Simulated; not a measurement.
## How the vibrations of YPd3 change with volume

The calculation used an electronic-structure code, DFT PBEsol, scalar-relativistic, plane waves, PAW. Settings: 420 eV plane-wave cutoff, Γ-centred 10×10×10 mesh, Fermi-Dirac smearing of 0.15 eV. No spin polarisation. Phonons by linear response, acoustic sum rule imposed.

Relaxed structure:
```xyz
4
Lattice="4.0574 0.0000 0.0000 0.0000 4.0574 0.0000 0.0000 0.0000 4.0574" Properties=species:S:1:pos:R:3 pbc="T T T"
Y     0.0000    0.0000    0.0000
Pd    0.0000    2.0287    2.0287
Pd    2.0287    0.0000    2.0287
Pd    2.0287    2.0287    0.0000
```

In a metal, frequencies depend on the k mesh and the smearing, soft modes most.


**Question.** Give the optical frequencies at Γ (cm⁻¹) at the three volumes and the mode Grüneisen parameters.

**Answer.**
```
0.98 V    V  1.02 V     γ  degeneracy
   135  128     122  2.49           3
   145  139     133  2.08           3
   201  192     183  2.38           3
```

**Question.** What pressures hold the two strained cells, and what bulk modulus follows?

**Answer.** 3.11 GPa at 0.98 V and -2.76 GPa at 1.02 V, so B = −dP/d ln V ≈ 147 GPa.

Wall-clock times, where recorded: PBEsol single point (2 runs, 4 atoms), 7 to 7.2 s each; PBEsol cell relaxation (4 atoms), 31 s; PBEsol phonon run (3 runs), 4.1 to 4.3 min each. They ran on one thread of Arm Neoverse V1. Each time covers all that its run computed. The hosts were shared, and the program was a development build.
